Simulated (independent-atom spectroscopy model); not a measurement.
**Microprobe k-ratios of ThB₂Ir₃**

Material: ThB₂Ir₃, density 16.599 g/cm³ (from a cell in the Crystallography Open Database). k-ratios are calculated against notional pure-element standards by Monte Carlo with 8000 tracks; absorption is included, secondary fluorescence is not, and H to Be give no line. Absorption of lines under 1 keV comes from tables that are poor there, so their k-ratios are uncertain by tens of per cent; lines near an edge of the matrix are ill-defined too.

Input settings:

```yaml
task: "epma"
elements: ["Th", "B", "Ir"]
counts: [1, 2, 3]
density: 16.599   # g/cm^3
beam_energy: 15.0   # keV
take_off_angle: 40   # deg
```

Beam 15 keV at normal incidence, take-off angle 40°.

```tsv
line	mass share (%)	k-ratio	k / mass fraction	escaping fraction	mean depth (nm)
Th Mα	27.9	0.217	0.78	0.68	100
B Kα	2.6	0.0267	1.03	0.18	130
Ir Mα	69.5	0.665	0.96	0.72	110
```

Run: 0.46 s of CPU time on 1 thread of Intel(R) Xeon(R) Processor @ 2.60GHz (shared host), peak memory 0.87 GiB. The time includes the standards where they had not yet been cached.
